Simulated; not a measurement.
## Profile along the Cu–Cu line in Cu3Sn (space group P6_3/mmc)

Cu₃Sn (space group P6_3/mmc)

```yaml
crystal:
  lattice:
    - [5.48113, 0.00000, 0.00000]
    - [-2.74057, 4.74680, 0.00000]
    - [0.00000, 0.00000, 4.25397]
  atoms:
    - { symbol: Cu, position: [0.15570, 0.84430, 0.75000] }
    - { symbol: Cu, position: [0.84430, 0.15570, 0.25000] }
    - { symbol: Cu, position: [0.31139, 0.15570, 0.25000] }
    - { symbol: Cu, position: [0.68861, 0.84430, 0.75000] }
    - { symbol: Cu, position: [0.15570, 0.31139, 0.75000] }
    - { symbol: Cu, position: [0.84430, 0.68861, 0.25000] }
    - { symbol: Sn, position: [0.33333, 0.66667, 0.25000] }
    - { symbol: Sn, position: [0.66667, 0.33333, 0.75000] }
```

Fields along a shortest Cu–Cu line of a (-1 1 0 0) plane (2.56 Å), from Cu to Cu, interpolated on the slice's grid (step about 0.2 Å). Level of theory: PBEsol (plane waves to 420 eV, PAW, scalar-relativistic). k mesh 10×10×11. Inside the PAW spheres the values are not all-electron values, and peaks at nuclei hang on which shells count as valence. Cu3Sn is run without spin polarisation. Cu3Sn was relaxed with its symmetry unable to fall. This structure of Cu3Sn comes from the Materials Project and wasn't matched to a measured cell, so whether it has been observed is unchecked.

| distance from Cu (Å) | valence electron density (e/Å³) | electron localisation function |
|---|---|---|
| 0.00 | 69.74 | x |
| 0.13 | 59.34 | x |
| 0.26 | 37.10 | x |
| 0.38 | 18.03 | x |
| 0.51 | 7.54 | 0.34 |
| 0.64 | 3.04 | 0.24 |
| 0.77 | 1.26 | 0.19 |
| 0.90 | 0.60 | 0.17 |
| 1.02 | 0.37 | 0.17 |
| 1.15 | 0.29 | 0.21 |
| 1.28 | 0.27 | 0.22 |
| 1.41 | 0.29 | 0.21 |
| 1.54 | 0.37 | 0.17 |
| 1.66 | 0.60 | 0.17 |
| 1.79 | 1.26 | 0.19 |
| 1.92 | 3.05 | 0.24 |
| 2.05 | 7.53 | 0.34 |
| 2.18 | 18.04 | x |
| 2.30 | 37.11 | x |
| 2.43 | 59.36 | x |
| 2.56 | 69.83 | x |

x: too close to a nucleus for the ELF to mean much.

Density on the Cu–Cu line (2.56 Å) at its midpoint: 0.27 e/Å³. ELF at that point: 0.2.
